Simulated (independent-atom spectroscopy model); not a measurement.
# X-ray reflectivity of ZnSe / Bi₂Se₃ / Ti / SrTiO₃

Model calculation of the specular X-ray reflectivity by Parratt recursion with Névot-Croce roughness and Henke factors; no beam divergence or background; θ is the grazing angle of incidence, not 2θ. Photon energy 8047.8 eV; layers from the top.

| layer | density (g/cm³) | thickness (nm) | roughness of its top (nm) |
| --- | --- | --- | --- |
| ZnSe | 4.83 | 1.97 | 0.31 |
| Bi₂Se₃ | 6.61 | 45.8 | 0.66 |
| Ti | 4.52 | 47.1 | 0.87 |
| SrTiO₃ | 5.12 | substrate | 0.28 |

```
θ (°)  log₁₀ R
 0.06    -0.01
 0.07    -0.01
 0.08    -0.01
 0.09    -0.01
  0.1    -0.02
 0.11    -0.02
 0.12    -0.02
 0.13    -0.02
 0.14    -0.02
 0.15    -0.03
 0.16    -0.03
 0.17    -0.03
 0.18    -0.03
 0.19    -0.04
  0.2    -0.04
 0.21    -0.04
 0.22    -0.05
 0.23    -0.05
 0.24    -0.06
 0.25    -0.07
 0.26    -0.07
 0.27    -0.08
 0.28    -0.09
 0.29    -0.11
  0.3    -0.13
 0.31    -0.16
 0.32    -0.22
 0.33    -0.31
 0.34    -0.47
 0.35    -0.60
 0.36    -0.70
 0.37    -0.85
 0.38    -1.00
 0.39    -1.04
  0.4    -1.08
 0.41    -1.15
 0.42    -1.27
 0.43    -1.43
 0.44    -1.49
 0.45    -1.45
 0.46    -1.47
 0.47    -1.55
 0.48    -1.63
 0.49    -1.75
  0.5    -1.88
 0.51    -1.88
 0.52    -1.81
 0.53    -1.82
 0.54    -1.91
 0.55    -1.99
```

The reflectivity stays below one half from 0.33° on. Away from its ends the grid shows 2 minima deeper than 0.02 in log₁₀ R, and log₁₀ R is -2.0 at 0.55°.
